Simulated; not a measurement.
Calculated Sn-119 Mössbauer parameters for ZnO with Sn replacing Zn

Cell: a supercell of ZnO (wurtzite type, P6_3mc) built from a structure deposited in the COD, with all atoms left at the host's positions.

```
Sn Zn O
1.0
     6.49862    0.00000    0.00000
    -4.87396    8.44195    0.00000
     0.00000    0.00000   10.41142
Sn Zn O
1 23 24
Direct
  0.16667 0.22222 0.25000
  0.16667 0.22222 0.75000
  0.16667 0.55556 0.25000
  0.16667 0.55556 0.75000
  0.16667 0.88889 0.25000
  0.16667 0.88889 0.75000
  0.66667 0.22222 0.25000
  0.66667 0.22222 0.75000
  0.66667 0.55556 0.25000
  0.66667 0.55556 0.75000
  0.66667 0.88889 0.25000
  0.66667 0.88889 0.75000
  0.33333 0.11111 0.00000
  0.33333 0.11111 0.50000
  0.33333 0.44444 0.00000
  0.33333 0.44444 0.50000
  0.33333 0.77778 0.00000
  0.33333 0.77778 0.50000
  0.83333 0.11111 0.00000
  0.83333 0.11111 0.50000
  0.83333 0.44444 0.00000
  0.83333 0.44444 0.50000
  0.83333 0.77778 0.00000
  0.83333 0.77778 0.50000
  0.33333 0.11111 0.18951
  0.33333 0.11111 0.68951
  0.33333 0.44444 0.18951
  0.33333 0.44444 0.68951
  0.33333 0.77778 0.18951
  0.33333 0.77778 0.68951
  0.83333 0.11111 0.18951
  0.83333 0.11111 0.68951
  0.83333 0.44444 0.18951
  0.83333 0.44444 0.68951
  0.83333 0.77778 0.18951
  0.83333 0.77778 0.68951
  0.16667 0.22222 0.43950
  0.16667 0.22222 0.93951
  0.16667 0.55556 0.43950
  0.16667 0.55556 0.93951
  0.16667 0.88889 0.43950
  0.16667 0.88889 0.93951
  0.66667 0.22222 0.43950
  0.66667 0.22222 0.93951
  0.66667 0.55556 0.43950
  0.66667 0.55556 0.93951
  0.66667 0.88889 0.43950
  0.66667 0.88889 0.93951
```

Atoms are numbered from 1 in the order listed; like atoms form one site, named after its first atom.

Method: Kohn–Sham DFT, PBE, plane waves and PAW, scalar-relativistic, 420 eV cutoff, Γ-centred 3×2×2 k-points, Fermi–Dirac smearing 0.01 eV.

Isomer shifts (against SnO₂) follow from the electron density at the nucleus, δ = α(ρ − ρ₀), with α = 0.099 mm s⁻¹ a₀³ and ρ₀ = 183191.44 a₀⁻³ from a line fitted to 8 measured compounds at this level of theory (rms miss 0.12 mm/s). ΔE_Q = ½eQV_zz(1 + η²/3)^½ with Q = -0.132 b for the 23.9 keV state.

Question: Where do the absorption lines lie?

Answer: Sn (1 atom a cell): δ = 1.53, |ΔE_Q| = 0.03 mm/s, a doublet too narrow to resolve, seen as one line at 1.53 mm/s.

The run isn't spin-polarised, and a state with spin may lie lower. The defect repeats with the cell of 48 atoms, so it feels its images: sites between two images don't show the values beside a lone defect, and zeros or small values of η there can come from the images' arrangement. The defect cell has no gap above 0.1 eV on its mesh, so the values can hang on the smearing and the k-mesh. Without spin–orbit coupling (the program notes it for Sn) the gradients can shift by some per cent, and by up to a factor of two, as the program warns. The cell keeps the host's lattice, where the PBE pressure is 9 GPa. The neighbours have not yet relaxed around the defect (largest force 1.4 eV/Å), so a real crystal will differ.

Time and hardware: a run of the calculation behind this (48 atoms in its input) took 34 s of wall time on 4 threads of Intel Xeon 6975P-C (Granite Rapids), with a peak memory of 3.4 GiB. Command: `dft run input.yaml --threads 4 --pin off --max-ram 8192MiB --backend cpu --events-out ev --progress --plain --runs-dir out`. The machine was shared with other jobs. The program was a development build.
